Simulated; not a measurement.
Here is the system:

AlN:
```xyz
2
Lattice="0.0000 2.0353 2.0353 2.0353 0.0000 2.0353 2.0353 2.0353 0.0000" Properties=species:S:1:pos:R:3 pbc="T T T"
N      0.0000     0.0000     0.0000
Al     2.0353     2.0353     2.0353
```

This is the PBE-relaxed structure.

Problem. All from PBE (plane waves, PAW), unless another level is named. Estimate the Hill bulk and shear moduli.

Solution. 252 and 215 GPa.

Problem. And the elastic constants (relaxed ions, GPa)?

Solution. C11 = 422, C12 = 167, C44 = 305.

Problem. What about the vibrational entropy at 300 K?

Solution. 11.0 J/(K·mol of atoms).

Space group Fm-3m (rock salt). This is a known high-pressure phase of the composition, computed here at zero pressure and temperature. Symmetry was held in the PBE relaxation; phonons on a q-mesh show no instability.

Potentials: the later of the program's two PAW sets.
